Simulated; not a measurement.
RbBr:
Space group Fm-3m (No. 225); a = 7.018 Å, b = 7.018 Å, c = 7.018 Å, α = 90.00°, β = 90.00°, γ = 90.00°

```tsv
atom	site	symmetry	x	y	z
Rb	4a	m-3m	0.0000	0.0000	0.0000
Br	4b	m-3m	0.5000	0.5000	0.5000
```
(The calculation used a cell of 2 atoms; values per cell refer to that cell.)

Relaxed with plane-wave PAW PBE. Indices refer to the conventional cell of Fm-3m, a = 7.018 Å, b = 7.018 Å, c = 7.018 Å, α = 90.00°, β = 90.00°, γ = 90.00°.

Task: Simulate the powder diffraction pattern (Mo Kα, λ = 0.71073 Å; lines above 1 %) up to 2θ = 45°.

Result: Simulated powder pattern, Mo Kα, λ = 0.71073 Å (kinematic, ideal powder, no thermal factors, no anomalous dispersion; the 30 strongest lines at most, above 1 %, up to 2θ = 45°):

| 2θ (°) | d (Å) | I/Imax (%) | hkl |
|---|---|---|---|
| 11.63 | 3.509 | 100 | (200) |
| 16.47 | 2.481 | 82 | (220) |
| 20.21 | 2.026 | 31 | (222) |
| 23.37 | 1.754 | 15 | (400) |
| 26.18 | 1.569 | 44 | (420) |
| 28.73 | 1.433 | 33 | (422) |
| 33.29 | 1.241 | 10 | (440) |
| 35.37 | 1.170 | 22 | (442)+(600) |
| 37.36 | 1.110 | 14 | (620) |
| 39.25 | 1.058 | 12 | (622) |
| 41.08 | 1.013 | 3.5 | (444) |
| 42.83 | 0.973 | 9.1 | (640) |
| 44.54 | 0.938 | 16 | (642) |

Symmetry was held in the PBE relaxation.

Potentials: the later of the program's two PAW sets.
